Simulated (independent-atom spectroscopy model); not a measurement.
# Ion backscattering of BaSbSe₂F

Material: BaSbSe₂F, density 5.009 g/cm³ (from a DFT-relaxed cell). Simulated ion backscattering from a thin film (Rutherford cross sections with L'Ecuyer screening, mean atomic weights, no energy loss or resonances); ideal resolution, and atoms about as light as the ion give no peak.

Conditions: 1 MeV ⁴He ions, scattering angle 170°.

```
energy (keV)  assignment  relative intensity  kinematic factor  cross section (b/sr)
         428           F                 2.4            0.4278                 0.389
         818          Se                74.2            0.8176                  5.99
         878          Sb                83.1            0.8776                  13.4
         891          Ba               100.0            0.8907                  16.1
```

Question: How do the shares of the listed intensity compare with the atomic fractions?

Answer: Ba: 38.5 % of the intensity, 20.0 % of the atoms; Sb: 32.0 % of the intensity, 20.0 % of the atoms; Se: 28.6 % of the intensity, 40.0 % of the atoms; F: 0.9 % of the intensity, 20.0 % of the atoms. The Rutherford cross section grows roughly as Z².
